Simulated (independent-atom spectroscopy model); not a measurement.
Peak areas are calculated for a homogeneous solid (computed cross sections, dipole angular factors, TPP-2M paths, tabulated binding energies of the elements, no chemical shifts). The TPP-2M gap parameter is set to 0, which shortens the paths if the solid is an insulator. At this photon energy non-dipole terms are ignored and TPP-2M is extrapolated. Listed are full shells bound by more than 14 eV, with kinetic energy above 150 eV and area above 1 % of the strongest (a doublet is listed only if both partners pass the cuts on binding and kinetic energy, and then whole if its stronger partner passes 1 %); Auger lines and the 2s levels of N, O and F are left out, and shallow levels are bands in real solids. Conditions: photon energy 5414.7 eV, 60° between source and analyser; density 9.76 g/cm³.

Q: Which composition gives this spectrum?

| binding energy (eV) | relative intensity |
| --- | --- |
| 21.3 | 2.0 |
| 32.1 | 2.5 |
| 33.3 | 1.8 |
| 57.2 | 3.6 |
| 74.2 | 2.0 |
| 83.9 | 3.3 |
| 87.6 | 2.7 |
| 95.6 | 12.4 |
| 107.2 | 1.9 |
| 129.0 | 9.0 |
| 153.2 | 5.5 |
| 247.4 | 9.2 |
| 265.6 | 5.1 |
| 335.1 | 19.2 |
| 347.2 | 4.9 |
| 353.2 | 14.4 |
| 528.2 | 16.2 |
| 537.5 | 11.6 |
| 546.3 | 19.9 |
| 642.7 | 10.3 |
| 762.1 | 8.3 |
| 766.4 | 39.3 |
| 812.7 | 21.6 |
| 940.0 | 22.4 |
| 1083.4 | 25.1 |
| 1110.9 | 18.2 |
| 1419.8 | 35.2 |
| 1541.0 | 18.7 |
| 1723.0 | 15.4 |
| 2206.0 | 73.6 |
| 2291.0 | 53.4 |
| 2743.0 | 51.2 |
| 3148.0 | 22.1 |
| 3425.0 | 14.1 |
| 4132.0 | 100.0 |
| 4380.0 | 47.3 |
| 4698.0 | 24.1 |

In this model the signal per atom, relative to the largest, is 0.478 for the peak at 1419.8, 0.680 for the peak at 4132.0, 1.00 for the peak at 2206.0.

A. Sm₂Sb₃Au
B. Sm₂Sb₂Au₃
C. Sm₃Sb₄Au₃
D. SmSb₂Au

A: D. Assignments: 21.3 Sm 5p, 32.1 Sb 4d5/2, 33.3 Sb 4d3/2, 57.2 Au 5p3/2, 74.2 Au 5p1/2, 83.9 Au 4f7/2, 87.6 Au 4f5/2, 95.6 Sb 4p, 107.2 Au 5s, 129.0 Sm 4d, 153.2 Sb 4s, 247.4 Sm 4p3/2, 265.6 Sm 4p1/2, 335.1 Au 4d5/2, 347.2 Sm 4s, 353.2 Au 4d3/2, 528.2 Sb 3d5/2, 537.5 Sb 3d3/2, 546.3 Au 4p3/2, 642.7 Au 4p1/2, 762.1 Au 4s, 766.4 Sb 3p3/2, 812.7 Sb 3p1/2, 940.0 Sb 3s, 1083.4 Sm 3d5/2, 1110.9 Sm 3d3/2, 1419.8 Sm 3p3/2, 1541.0 Sm 3p1/2, 1723.0 Sm 3s, 2206.0 Au 3d5/2, 2291.0 Au 3d3/2, 2743.0 Au 3p3/2, 3148.0 Au 3p1/2, 3425.0 Au 3s, 4132.0 Sb 2p3/2, 4380.0 Sb 2p1/2, 4698.0 Sb 2s. Intensity over signal per atom gives Sm 35.2/0.478 ≈ 74, Sb 100.0/0.680 ≈ 150, Au 73.6/1.00 ≈ 74, in the ratio 1 : 2 : 1.
